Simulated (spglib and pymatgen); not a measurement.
TaSe$_{2}$: a form to analyse

An unreduced description of a crystal follows.

```xyz
6
Lattice="0.0000 0.0000 13.4184 -5.2149 3.0109 0.0000 1.7383 -3.0109 0.0000" Properties=species:S:1:pos:R:3 pbc="T T T"
Se    -2.1740     1.2163     7.2926
Se    -2.1740     1.2163    10.6228
Se    -3.9124     2.2200     3.9136
Se    -3.9124     2.2200     0.5834
Ta    -0.4357     0.2127     8.9577
Ta    -0.4357     0.2127     2.2485
```

Problem. Find the space group, the conventional cell and the occupied Wyckoff positions.

Solution. Hexagonal, point group 6/mmm, Pearson symbol hP6; the primitive cell holds 6 atoms. Sites, in one of the equivalent choices of origin:

Space group P6₃/mmc (No. 194); a = 3.477 Å, b = 3.477 Å, c = 13.418 Å, α = 90.00°, β = 90.00°, γ = 120.00°

```csv
atom,site,symmetry,x,y,z
Ta,2b,-6m2,0.0000,0.0000,0.2500
Se,4f,3m.,0.3333,0.6667,0.1259
```

Structure: Materials Project mp-500, relaxed with DFT. Analysis: spglib and pymatgen, 0.01 Å.
